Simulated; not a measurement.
# FeMo2: distorted cells

Method: DFT PBE, scalar-relativistic, plane waves, PAW.

Settings: cutoff 420 eV, Γ-centred mesh 16×16×16 on the computed 3-atom cell, Gaussian smearing of 0.10 eV; collinear spin from starting moments 2.44 0 0 μB.

Reference cell:

```
CELL_PARAMETERS angstrom
0.00000 2.14412 6.44186
1.58061 0.00000 6.44186
1.58061 2.14412 0.00000
ATOMIC_POSITIONS crystal
Fe 0.00000 0.00000 0.00000
Mo 0.33863 0.33863 0.66137
Mo 0.66137 0.66137 0.33863
```

Each variant moves atoms of this cell by the vectors given, if any (Å), and then applies a symmetric strain (tensor components, Cartesian axes). The reference cell isn't relaxed at this level. Energies are per atom at zero smearing, counted from the lowest variant. Pressure is positive in compression.

1. strain (xx yy zz yz xz xy, %) -3.31 -3.20 -4.75 0.00 0.00 0.00; moves: Mo2 (0.000, 0.000, 0.073); Mo3 (0.000, 0.000, -0.073)
2. strain (xx yy zz yz xz xy, %) 0.46 1.67 -0.11 0.00 0.00 0.00; moves: Mo2 (0.000, 0.000, 0.122); Mo3 (0.000, 0.000, -0.122)
3. strain (xx yy zz yz xz xy, %) 4.02 3.00 2.04 0.00 0.00 0.00; moves: Mo2 (0.000, 0.000, 0.306); Mo3 (0.000, 0.000, -0.306)

```tsv
result	ΔE (meV/atom)	P (GPa)	largest force (eV/Å)
A	56.0	29.33	1.32
B	0.0	-6.18	1.73
C	323.1	-10.16	2.39
```

(1) Which variant gave which result?

Only parallel moments were tried here.

Answers

(1) A is 1, B is 2, C is 3. The pressure falls as the cell grows: from the smallest volume to the largest the variants are 1, 2, 3.

Run times: 3 timed runs behind this (PBE single point; inputs of 3 atoms) took 63 to 69 s of wall time each, on one thread (processor not recorded). The program was a development build.
